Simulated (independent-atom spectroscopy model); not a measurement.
## X-ray reflectivity of Cr / SiC / MgO

Model calculation of the specular X-ray reflectivity by Parratt recursion with Névot-Croce roughness and Henke factors; no beam divergence or background; θ is the grazing angle of incidence, not 2θ. Photon energy 10000 eV; layers from the top.

| layer | density (g/cm³) | thickness (nm) | roughness of its top (nm) |
| --- | --- | --- | --- |
| Cr | 6.68 | 2.01 | 0.67 |
| SiC | 3 | 48.2 | 0.67 |
| MgO | 3.58 | substrate | 0.24 |

| θ (°) | log₁₀ R |
| --- | --- |
| 0.07 | -0.01 |
| 0.09 | -0.02 |
| 0.11 | -0.02 |
| 0.13 | -0.03 |
| 0.15 | -0.04 |
| 0.17 | -0.05 |
| 0.19 | -0.07 |
| 0.21 | -2.16 |
| 0.23 | -1.08 |
| 0.25 | -0.80 |
| 0.27 | -1.24 |
| 0.29 | -1.09 |
| 0.31 | -1.42 |
| 0.33 | -1.41 |
| 0.35 | -1.44 |
| 0.37 | -1.70 |
| 0.39 | -1.65 |
| 0.41 | -1.68 |
| 0.43 | -1.90 |
| 0.45 | -1.88 |
| 0.47 | -1.88 |
| 0.49 | -2.07 |
| 0.51 | -2.10 |
| 0.53 | -2.06 |
| 0.55 | -2.21 |
| 0.57 | -2.32 |
| 0.59 | -2.26 |
| 0.61 | -2.34 |
| 0.63 | -2.50 |
| 0.65 | -2.47 |
| 0.67 | -2.48 |
| 0.69 | -2.65 |
| 0.71 | -2.69 |
| 0.73 | -2.65 |
| 0.75 | -2.77 |
| 0.77 | -2.90 |
| 0.79 | -2.85 |
| 0.81 | -2.89 |
| 0.83 | -3.06 |
| 0.85 | -3.09 |
| 0.87 | -3.05 |
| 0.89 | -3.18 |
| 0.91 | -3.32 |
| 0.93 | -3.26 |
| 0.95 | -3.31 |
| 0.97 | -3.50 |
| 0.99 | -3.52 |
| 1.01 | -3.47 |
| 1.03 | -3.62 |
| 1.05 | -3.78 |
| 1.07 | -3.70 |
| 1.09 | -3.74 |
| 1.11 | -3.97 |
| 1.13 | -4.00 |
| 1.15 | -3.92 |
| 1.17 | -4.09 |
| 1.19 | -4.30 |
| 1.21 | -4.19 |
| 1.23 | -4.21 |
| 1.25 | -4.50 |

The reflectivity stays below one half from 0.21° on. Away from its ends the grid shows 15 minima deeper than 0.02 in log₁₀ R, and log₁₀ R is -4.5 at 1.25°. Above the critical angle this step would barely resolve the fastest fringes.
